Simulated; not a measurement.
C$_{2}$N:
```
CELL_PARAMETERS angstrom
      8.32089     0.00000     0.00000
     -4.16044     7.20610     0.00000
      0.00000     0.00000    26.00000
ATOMIC_POSITIONS crystal
  C  0.50657 0.66502 0.50000
  C  0.50657 0.84156 0.50000
  C  0.33498 0.84156 0.50000
  C  0.15844 0.66502 0.50000
  C  0.15844 0.49343 0.50000
  C  0.33498 0.49343 0.50000
  C  0.84156 0.33498 0.50000
  C  0.84156 0.50657 0.50000
  C  0.66502 0.50657 0.50000
  C  0.49343 0.33498 0.50000
  C  0.49343 0.15844 0.50000
  C  0.66502 0.15844 0.50000
  N  0.33099 0.00000 0.50000
  N  0.33099 0.33099 0.50000
  N  0.00000 0.33099 0.50000
  N  0.66901 0.00000 0.50000
  N  0.66901 0.66901 0.50000
  N  0.00000 0.66901 0.50000
```
Free-standing layer in the xy plane with vacuum along z and no interaction between images.

Relaxed with PBE. Independent particles, no excitons; A = (ω/c) L ε₂ for a thin sheet at normal incidence, 0.1 eV broadening.

Tabulate the absorbance from PBE in a plane-wave PAW code.



| E (eV) | A xx (%) |
|---|---|
| 0.2 | 0.0 |
| 0.4 | 0.0 |
| 0.6 | 0.0 |
| 0.8 | 0.0 |
| 1.0 | 0.0 |
| 1.2 | 0.0 |
| 1.4 | 0.0 |
| 1.6 | 0.0 |
| 1.8 | 1.9 |
| 2.0 | 7.1 |
| 2.2 | 8.7 |
| 2.4 | 11.1 |
| 2.6 | 5.8 |
| 2.8 | 3.9 |
| 3.0 | 2.9 |
| 3.2 | 2.4 |
| 3.4 | 2.0 |
| 3.6 | 1.8 |
| 3.8 | 1.8 |
| 4.0 | 1.3 |
| 4.2 | 1.0 |
| 4.4 | 0.8 |
| 4.6 | 1.0 |
| 4.8 | 2.0 |
| 5.0 | 1.6 |
| 5.2 | 2.0 |
| 5.4 | 4.9 |
| 5.6 | 3.9 |
| 5.8 | 1.9 |
| 6.0 | 0.9 |
| 6.2 | 0.7 |
| 6.4 | 0.5 |
| 6.6 | 2.3 |
| 6.8 | 4.2 |
| 7.0 | 4.0 |
| 7.2 | 1.1 |
| 7.4 | 0.6 |
| 7.6 | 0.7 |
| 7.8 | 1.0 |
| 8.0 | 1.5 |

Space group P6/mmm (holey C2N-type). The layer was typed in or built on a layer type; whether it exists free-standing was not checked. It is flat by the symmetry kept. Symmetry was held in the PBE relaxation; its stability against distortions is not shown here.

Potentials: the later of the program's two PAW sets.
